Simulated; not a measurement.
LaN (rock salt), relaxed with PBEsol (plane waves, PAW): a = b = c = 5.2520 Å, α = β = γ = 90.00°.

| Item | Value |
|---|---|
| ΔH_f (eV/atom) | -1.36 |
| B₀ by P(V) fit (GPa) | 129 |

Problem. The same phase is relaxed and computed with PBE in the same code. What are the cell and these values now?

Solution. a = 5.311 Å, b = 5.311 Å, c = 5.311 Å, α = 90.00°, β = 90.00°, γ = 90.00°.

- ΔH_f (eV/atom) = -1.26
- B₀ by P(V) fit (GPa) = 121

Built on a structure type that need not be the filed one of that space group: LaN, rock salt. Standing as an ambient phase not checked: LaN, rock salt. Unstable at this level: LaN, rock salt with PBEsol. All cells were relaxed under the symmetry of their starts (and spin orders); stability against distortions was not tested throughout. Scalar-relativistic: spin–orbit coupling is off unless named, which matters more the heavier the elements.

Potentials: the earlier of the program's two PAW sets. The files were generated under PBE; for other functionals the program regenerates the frozen cores, and for LDA and PBEsol the local potential too.

The program is a plane-wave DFT code.

Formation energies count from the lowest solids of the elements computed at the same level, not from gases.
